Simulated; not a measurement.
HfS$_{3}$:
Space group P2₁/m (No. 11); a = 5.1541 Å, b = 3.6187 Å, c = 9.9039 Å, α = 90.00°, β = 95.27°, γ = 90.00°

```
atom  site  symmetry       x       y       z
----  ----  --------  ------  ------  ------
Hf      2e         m  0.7252  0.2500  0.3597
S       2e         m  0.0990  0.2500  0.7982
S       2e         m  0.2415  0.2500  0.4516
S       2e         m  0.4943  0.7500  0.2013
```

Relaxed with PBE.

**Question.** Which orbitals make up the states near the band edges in PBE in a plane-wave PAW code?

**Answer.** Top 1 eV of the valence band: S 3p 81 %, Hf 5d 17 %. Bottom 1 eV of the conduction band: S 3p 50 %, Hf 5d 39 %, outside the projected shells 5 %. Projections are on Löwdin-orthogonalised atomic valence shells; empty p or d shells of many metals are not among them.

**Question.** Tabulate the density of states.

**Answer.** States/eV per cell of 8 atoms, in 0.25 eV bins, energy from the valence-band maximum.

```
E (eV)  total  S 3p  Hf 5d  S 3s
------  -----  ----  -----  ----
-7.85    0.00  0.00   0.00  0.00
-7.60    0.00  0.00   0.00  0.00
-7.35    0.00  0.00   0.00  0.00
-7.10    0.00  0.00   0.00  0.00
-6.85    0.00  0.00   0.00  0.00
-6.60    0.00  0.00   0.00  0.00
-6.35    0.00  0.00   0.00  0.00
-6.10    0.00  0.00   0.00  0.00
-5.85    0.00  0.00   0.00  0.00
-5.60    0.24  0.19   0.02  0.02
-5.35    3.69  2.85   0.33  0.16
-5.10    6.25  4.72   0.50  0.26
-4.85    4.68  3.54   0.35  0.33
-4.60    4.03  3.03   0.32  0.36
-4.35    3.98  3.03   0.43  0.31
-4.10    5.70  4.46   0.77  0.28
-3.85   11.77  9.34   1.49  0.49
-3.60    6.12  4.71   0.91  0.27
-3.35    7.57  5.70   1.36  0.32
-3.10    3.77  2.98   0.46  0.23
-2.85    6.62  5.10   1.24  0.15
-2.60    4.41  3.41   0.82  0.09
-2.35    4.96  4.06   0.71  0.08
-2.10    3.25  2.71   0.42  0.04
-1.85    6.83  5.47   1.16  0.04
-1.60    7.10  5.79   1.06  0.06
-1.35    7.46  6.06   1.13  0.07
-1.10    5.10  4.12   0.81  0.03
-0.85   10.46  8.29   1.85  0.12
-0.60    7.28  5.93   1.14  0.08
-0.35    5.39  4.40   0.85  0.04
-0.10    1.34  1.13   0.19  0.01
0.15     0.00  0.00   0.00  0.00
0.40     0.00  0.00   0.00  0.00
0.65     0.00  0.00   0.00  0.00
0.90     0.00  0.00   0.00  0.00
1.15     0.10  0.01   0.07  0.00
1.40     0.55  0.09   0.38  0.01
1.65     2.03  1.06   0.72  0.09
1.90     3.50  1.94   1.18  0.16
2.15     3.12  1.50   1.30  0.11
2.40     2.26  0.96   1.09  0.06
2.65     2.26  0.92   1.14  0.05
2.90     2.58  1.06   1.28  0.06
3.15     4.72  1.46   2.60  0.21
3.40     7.19  1.61   4.40  0.40
3.65     5.82  1.41   3.62  0.27
3.90     8.39  1.90   5.40  0.31
4.15    11.09  3.10   6.54  0.47
4.40     5.21  1.56   2.88  0.23
4.65     4.85  1.44   2.53  0.21
4.90     8.78  2.56   4.21  0.32
5.15     8.61  2.69   4.07  0.28
5.40     5.93  1.92   2.50  0.25
5.65     5.30  1.89   2.00  0.27
5.90     4.00  1.13   1.44  0.22
```

Space group P2_1/m. The first step of the workflow began from a Materials Project structure, measured or hypothetical; the Crystallography Open Database copy checked does not list it. Its standing as an ambient phase is unchecked. The PBE relaxation kept the symmetry of its start; its stability against distortions is not shown here. No spin polarisation was allowed. A crystal of weakly bound layers computed without a dispersion correction: the cell and the soft elastic constants depend strongly on that. Scalar-relativistic: spin–orbit coupling is off unless named, which matters more the heavier the elements.

Potentials: the later of the program's two PAW sets.
